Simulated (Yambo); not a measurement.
Input:

```
GaP
1.0
    3.71975     0.00000     0.00000
   -1.85988     3.22140     0.00000
    0.00000     0.00000     6.12734
P Ga
2 2
Direct
  0.66667   0.33333   0.87377
  0.33333   0.66667   0.37377
  0.66667   0.33333   0.50023
  0.33333   0.66667   0.00023
```

Workflow: norm-conserving PBE (stringent potentials; Quantum ESPRESSO, 114 Ry, no spin-orbit coupling), then G0W0 in Yambo (3×3×2 Γ-centred k mesh, bands 9 to 361 and a 15 Ry block in the screening, 361 bands in G with the Bruneval-Gonze terminator, plasmon pole fitted at 27.2 eV).

Task: Give the PBE and G0W0 gaps between the band edges found on this mesh, and say where the edges lie.

Result: Edges: Γ → Γ. PBE: 1.61 eV; G0W0: 2.50 eV. The mesh misses an edge: along a dense path the PBE gap is 1.37 eV. Convergence of the G0W0 settings was not tested. The k mesh is coarse. Spin-orbit splittings are left out.

Geometry strained from the cell relaxed with PBEsol, atoms relaxed again.

This is not the ordinary phase of the substance; no match was found in the copy of COD used, and its stability was not checked.
